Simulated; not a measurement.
A starting guess for B:

```xyz
6
Lattice="4.1384 0.0000 0.0000 0.0000 4.1384 0.0000 0.0000 0.0000 4.1384" Properties=species:S:1:pos:R:3 pbc="T T T"
B      0.8346     2.0692     2.0692
B      3.3038     2.0692     2.0692
B      2.0692     0.8346     2.0692
B      2.0692     3.3038     2.0692
B      2.0692     2.0692     0.8346
B      2.0692     2.0692     3.3038
```

What pressure and largest force component does the unnamed program at the PBEsol level (PAW) find here?

1.7 GPa and 1.59 eV/Å.

Cell and atoms are relaxed under the start's symmetry. What changes?

The volume grows by 0.4 % and the energy changes by -20 meV/atom; space group Pm-3m. Structure at the end of this first relaxation, on a coarse k-mesh:
```xyz
6
Lattice="4.1433 0.0000 0.0000 0.0000 4.1433 0.0000 0.0000 0.0000 4.1433" Properties=species:S:1:pos:R:3 pbc="T T T"
B      0.8107     2.0717     2.0717
B      3.3326     2.0717     2.0717
B      2.0717     0.8107     2.0717
B      2.0717     3.3326     2.0717
B      2.0717     2.0717     0.8107
B      2.0717     2.0717     3.3326
```

The start of the workflow was typed in or built on a structure type; neither database checked (COD, Materials Project) lists it. It is not the phase usual at ambient conditions (space group No. 166). Symmetry was held in the PBEsol relaxation; whether a distortion lowers the energy is not shown.

Potentials: the later of the program's two PAW sets.
